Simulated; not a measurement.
According to PBE (plane waves, PAW), IrPtN2 in the trigonal phase (R-3m; Ir on 3b, Pt on 3a, N on 6c) relaxes to a = 2.985 Å, c = 18.647 Å. Ir has 6 nearest neighbours from 2.06 Å (octahedral); Pt has 2 nearest neighbours from 1.98 Å (linear). Against the elements it lies at 0.63 eV/atom, with no fitted shifts.

Electronic character: metallic (no gap). The magnetic state found is non-magnetic (starting moments vanished).

The start of the workflow was typed in or built on a structure type; neither database checked (COD, Materials Project) lists it. Whether it is the stable phase at ambient conditions was not checked. The PBE relaxation kept the symmetry of its start; whether a distortion lowers the energy is not shown. The workflow began spin-polarised and lost its moments. Its formation energy is positive at this level, so the cell may be metastable or incomplete. The references are the lowest solids computed at this level, not always the standard phases (solids in place of the gases). Scalar-relativistic: spin–orbit coupling is off unless named, which matters more the heavier the elements.

Potentials: the earlier of the program's two PAW sets.
